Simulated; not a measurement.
TaAl (CsCl type, space group No. 221) under volume change, DFT-PBEsol with PAW potentials, scaled uniformly.

| V (Å³/atom) | E − E(relaxed) (meV/atom) | P (GPa) |
|---|---|---|
| 14.857 | 77.7 | 18.31 |
| 15.346 | (withheld) | (withheld) |
| 15.836 | 7.8 | 5.21 |
| 16.326 | 0.0 | 0.00 |
| 16.816 | 7.0 | -4.49 |
| 17.305 | 26.8 | -8.36 |
| 17.795 | (withheld) | (withheld) |

**Question.** What belongs in the gaps?

**Answer.** 
- 17.795, E − E(relaxed) (meV/atom): 57.6
- 17.795, P (GPa): -11.66
- 15.346, E − E(relaxed) (meV/atom): 32.7
- 15.346, P (GPa): 11.27

**Question.** What does a third-order Birch–Murnaghan fit give for V₀, B₀ and B′?

**Answer.** V₀ = 16.33 Å³/atom, B₀ = 161 GPa, B′ = 4.0.

Space group Pm-3m (CsCl type). The start of the workflow was typed in or built on a structure type; neither database checked (COD, Materials Project) lists it. Whether it is the stable phase at ambient conditions was not checked. Symmetry was held in the PBEsol relaxation. At this level the phase is mechanically unstable. No spin polarisation was allowed. Scalar-relativistic: spin–orbit coupling is off unless named, which matters more the heavier the elements.

Potentials: the earlier of the program's two PAW sets. The files were generated under PBE; for other functionals the program regenerates the frozen cores, and for LDA and PBEsol the local potential too.
